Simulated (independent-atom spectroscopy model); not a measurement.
Electron backscattering and penetration of CeBe₁₃

Material: CeBe₁₃, density 3.118 g/cm³ (from a DFT-relaxed cell). Monte Carlo simulation with 6000 electron tracks, free-atom Dirac elastic cross sections and the Joy-Luo stopping power; no straggling, secondaries or channelling.

Beam tilt 30° from the normal.

```
beam (keV)  backscatter coefficient  mean exit energy / beam energy  depth holding 99 % of tracks (nm)  median deposition depth (nm)  radius holding 90 % of exits (nm)
        10                     0.29                            0.69                                920                           290                                530
        20                     0.31                            0.69                               2900                           890                               1700
        30                     0.32                            0.70                               5700                          1800                               3400
```

Run: 1.9 s of CPU time on 1 thread of Intel(R) Xeon(R) Processor @ 2.60GHz (shared host), peak memory 0.87 GiB.
